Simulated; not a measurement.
Relaxed-ion elastic tensor of BeTe (zinc blende, F-43m) in GPa (Voigt order), the unnamed program at the LDA level (PAW); density 5.30 g/cm³, 21.42 Å³ per atom.

```
 106  42.8  42.8   0.0   0.0   0.0
42.8   106  42.8   0.0   0.0   0.0
42.8  42.8   106   0.0   0.0   0.0
 0.0   0.0   0.0  53.3   0.0   0.0
 0.0   0.0   0.0   0.0  53.3   0.0
 0.0   0.0   0.0   0.0   0.0  53.3
```

Question: Is the crystal mechanically stable?

Answer: Yes: the smallest eigenvalue of C is 53.3 GPa.

Question: Work out the Voigt, Reuss and Hill averages.

Answer: K_V = 63.8, K_R = 63.8, K_H = 63.8; G_V = 44.6, G_R = 41.7, G_H = 43.1 GPa.

Question: Give Young's modulus, Poisson's ratio, Pugh's ratio and the universal anisotropy index.

Answer: E = 9KG/(3K + G) = 106 GPa; ν = 0.22; K/G = 1.48 (brittle by the Pugh limit of 1.75); A_U = 5G_V/G_R + K_V/K_R − 6 = 0.34.

Question: Estimate the sound speeds and the Debye temperature.

Answer: v_l = √((K + 4G/3)/ρ) = 4790 m/s, v_t = √(G/ρ) = 2850 m/s, mean 3160 m/s; Θ = (h/k)(3n/4πV)^(1/3) v_m = 339 K.

Question: Give the Zener ratio and Young's modulus along [100], [110] and [111].

Answer: A = 2C44/(C11 − C12) = 1.69; 1/E = S11 − 2(S11 − S12 − S44/2)Γ with Γ = 0, 1/4, 1/3 gives 81.1, 110, 125 GPa.

Symmetry was held in the LDA relaxation. Scalar-relativistic: spin–orbit coupling is off unless named, which matters more the heavier the elements.

Potentials: the earlier of the program's two PAW sets. The files were generated under PBE; for other functionals the program regenerates the frozen cores, and for LDA and PBEsol the local potential too.
